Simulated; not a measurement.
A decomposition energy, worked out: HfBrF3

Computed with DFT PBE, scalar-relativistic, plane waves, PAW. Settings: cutoff 420 eV, Γ-centred meshes spaced at most about 0.3 Å⁻¹ (2π included), Gaussian smearing. No spin polarisation.

Formation energies are uncorrected and refer to the elements' standard structures at the same level (F₂ as a molecule). The references include crystalline Br.

All energies are static (0 K, no zero-point motion). Weakly bound directions are ill-defined at this level, which has no dispersion term (HfBr4 Pa-3). These runs have no spin–orbit coupling, which can matter for Hf. The reference form of Br is held partly by dispersion forces, which this level lacks.

A trial structure of HfBrF3 (reached from: K3BrO type (Pm-3m); relaxed: space group Pm-3m (No. 221), a = 4.221 Å) has a formation energy of -2.709 eV/atom. At its composition the lowest mixture among the elements and 5 reference phases computed alike (others may be missing) consists of these:

```
       phase             source  ΔE_f (eV/atom)
HfBr4 (Pa-3)  Materials Project          -1.379
 HfF4 (C2/c)  Materials Project          -3.710
```

**Question.** Write the balanced decomposition and find its energy per atom, per formula unit and per mole of formula units.

**Answer.** Balancing Hf, Br and F gives 4 HfBrF3 → HfBr4 + 3 HfF4. The left side holds 20 atoms, and the products take 5/20 (HfBr4) and 15/20 (HfF4) of them. The mixture therefore lies at 5/20 × (-1.379) + 15/20 × (-3.710) = -3.127 eV/atom. The reaction energy is -3.127 − (-2.709) = -0.418 eV/atom. Times 5 atoms that is -2.090 eV per HfBrF3, and times 96.485 it is -202 kJ per mole of HfBrF3. Decomposition is downhill, so the trial structure is unstable against this mixture.
